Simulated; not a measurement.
The relaxed structure here is a generated cell of ZnNi: the first start was made by a random draw of sites in a space group, and the end was not matched to a known phase here, so it may be hypothetical.

One stationary structure of ZnNi. All values below come from PBE (plane waves to 420 eV, PAW, scalar-relativistic).

```xyz
4
Lattice="2.6426 0.0000 0.0000 -1.3213 2.2886 0.0000 0.0000 0.0000 8.0918" Properties=species:S:1:pos:R:3 pbc="T T T"
Ni     0.0000     1.5257     2.0229
Ni     1.3213     0.7629     6.0688
Zn     0.0000     0.0000     4.0459
Zn     0.0000     0.0000     0.0000
```

Q: Determine the symmetry and give the standard cell with its independent sites.

A: Space group P6₃/mmc (No. 194); a = b = 2.6426 Å, c = 8.0918 Å, α = β = 90.00°, γ = 120.00°

```csv
atom,site,symmetry,x,y,z
Ni,2c,-6m2,0.3333,0.6667,0.2500
Zn,2a,-3m.,0.0000,0.0000,0.0000
```

The occupied sites are those of the NiAs type, but c/a is far larger: this is a close-packed stacking (double hcp) of alternating Ni and Zn layers, with 12 near neighbours around each atom.

Q: Give the shortest distances between elements (the closest pairs, up to four, under 3.6 Å).

A: Ni–Zn 2.53 Å; Ni–Ni 2.64 Å; Zn–Zn 2.64 Å.

- Volume per atom: 12.23 Å³
- Density: 8.42 g/cm³
- Band gap: no gap (metallic)
- Density of states at the Fermi level: about 0.85 states/eV/atom (0.05 eV Fermi–Dirac broadening, 20×20×6 k-mesh)
- Magnetic moment: zero (the starting moments vanished)

No spin polarisation in the result: the starting moments vanished. A magnetic state may lie lower.

The run could not lose the symmetry of its start; a randomly shaken copy of 8 atoms returns to this structure.
